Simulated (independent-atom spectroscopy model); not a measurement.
Calculated: angle-resolved photoelectron peak ratio of a uniform film on a substrate, with effective attenuation lengths from TPP-2M inelastic mean free paths (nominal band gaps) corrected for elastic scattering by the single-scattering albedo, Dirac-Hartree-Slater cross sections, magic-angle geometry in the dipole approximation. Angles are from the surface normal. Film BaTiO₃ (5.47 g/cm³) on Si (2.33 g/cm³), photon energy 1486.7 eV, peaks Ba 3d5/2 (film) and Si 2s (substrate).

Attenuation lengths: 1.23 nm for the film peak in the film, 2.10 nm for the substrate peak in the film and 2.75 nm in the substrate.

**Question.** The model is R = R∞·[1 − exp(−d/(L_f cos θ))]/exp(−d/(L_s cos θ)), with L_f and L_s the lengths of the film and substrate peaks in the film, and R∞ = 3.363 the ratio of the two bulk signals. How thick is the film?

```tsv
emission angle (°)	film/substrate ratio
0	3.36
10	3.42
20	3.61
30	3.97
40	4.59
45	5.07
50	5.71
55	6.63
```

**Answer.** d = 1.1 nm. At normal emission 1 − exp(−d/L_f) = 0.591 and exp(−d/L_s) = 0.592, which gives R ≈ 3.36.
